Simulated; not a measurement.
# CdHgSe₂, a known structure type with other elements, at an estimated volume

```
Cd Hg Se
1.0
     3.43162    1.99662    0.00000
     3.43162   -1.99662    0.00000
     0.14947    0.00000   -6.79566
Cd Hg Se
1 1 2
Cartesian
  0.0000 0.0000 0.0000
  3.5064 0.0000 -3.3978
  2.3253 0.0000 -1.4047
  4.6874 0.0000 -5.3910
```

The numbers come from plane-wave PAW DFT: PBE, no spin polarisation, 420 eV, 7×7×4 Γ-centred k points, fermi-dirac occupations (width 0.0558 eV). Nothing was relaxed.

**Question.** Is the cell too large or too small?

**Answer.** The pressure is 14.8 GPa (compression positive), so with the atoms held at these fractions the cell would first expand; the forces are large, so a full relaxation may end otherwise. The principal stresses 8.3, 9.9, 26.3 GPa differ, so its shape would change too.

**Question.** Is there a gap, and of what kind?

**Answer.** The gap is 0.89 eV, indirect (the least direct gap found is 1.11 eV).

**Question.** How is the charge shared?

**Answer.** Bader charges in e: Cd +0.78, Hg +0.32, Se -0.55. In the mean Cd gives up most and Se takes most.

**Question.** Describe some of the short contacts.

**Answer.** Hg–Se at 2.32 Å: least valence density 0.77 e/Å³ and ELF 0.51 there. Cd–Se at 2.68 Å: least valence density 0.35 e/Å³ and ELF 0.26 there. These are pseudo-fields; inside the PAW spheres they differ from the all-electron ones.

Origin: a known structure type with other elements, at an estimated volume, so it need not be a known compound. Caveats: no spin-orbit coupling, which can shift this gap by tenths of an eV.

Cost: the run behind this (4 atoms in its input) took 60 s of wall time on one thread (processor not recorded). The program was a development build.
